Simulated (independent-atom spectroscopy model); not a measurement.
**Ion backscattering of Rb₂LiPrF₆**

Material: Rb₂LiPrF₆, density 4.073 g/cm³ (from a DFT-relaxed cell). Calculated for a thin film: kinematic factor at the mean atomic weight, Rutherford cross section in the laboratory frame with L'Ecuyer screening, area = atoms × cross section. Energy loss, isotope splitting and nuclear resonances are left out, resolution is ideal, and atoms about as light as the ion give no peak.

Conditions: 1.5 MeV ⁴He ions, scattering angle 120°.

```tsv
energy (keV)	assignment	relative intensity	kinematic factor	cross section (b/sr)
202	Li	0.16	0.1344	0.0228
789	F	13.5	0.5258	0.315
1303	Rb	79.1	0.8688	5.55
1377	Pr	100.0	0.9183	14.0
```

Q: How do the shares of the listed intensity compare with the atomic fractions?

A: Pr: 51.9 % of the intensity, 10.0 % of the atoms; Rb: 41.0 % of the intensity, 20.0 % of the atoms; F: 7.0 % of the intensity, 60.0 % of the atoms; Li: 0.1 % of the intensity, 10.0 % of the atoms. The Rutherford cross section grows roughly as Z².
